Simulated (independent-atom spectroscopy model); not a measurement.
**X-ray reflectivity of ZrO₂ / SrTiO₃**

Calculated: specular X-ray reflectivity by Parratt recursion with Névot-Croce roughness and Henke factors; no beam divergence or background; θ is the grazing angle of incidence, not 2θ. Photon energy 10000 eV; layers from the top.

```
 layer  density (g/cm³)  thickness (nm)  roughness of its top (nm)
  ZrO₂             5.32            51.3                       0.38
SrTiO₃             5.12       substrate                       0.83
```

```
θ (°)  log₁₀ R
 0.07    -0.01
 0.09    -0.01
 0.11    -0.01
 0.13    -0.01
 0.15    -0.02
 0.17    -0.02
 0.19    -0.03
 0.21    -0.04
 0.23    -0.05
 0.25    -0.11
 0.27    -0.58
 0.29    -0.92
 0.31    -1.10
 0.33    -1.33
 0.35    -1.44
 0.37    -1.62
 0.39    -1.73
 0.41    -1.84
 0.43    -1.98
 0.45    -2.05
 0.47    -2.15
 0.49    -2.26
 0.51    -2.31
 0.53    -2.40
 0.55    -2.50
 0.57    -2.55
 0.59    -2.62
 0.61    -2.71
 0.63    -2.76
 0.65    -2.82
 0.67    -2.91
 0.69    -2.95
 0.71    -3.00
 0.73    -3.08
 0.75    -3.13
 0.77    -3.17
 0.79    -3.24
 0.81    -3.29
 0.83    -3.32
 0.85    -3.38
```

The reflectivity stays below one half from 0.27° on. Away from its ends the grid shows no minima deeper than 0.02 in log₁₀ R, and log₁₀ R is -3.4 at 0.85°. Above the critical angle this step would barely resolve the fastest fringes.
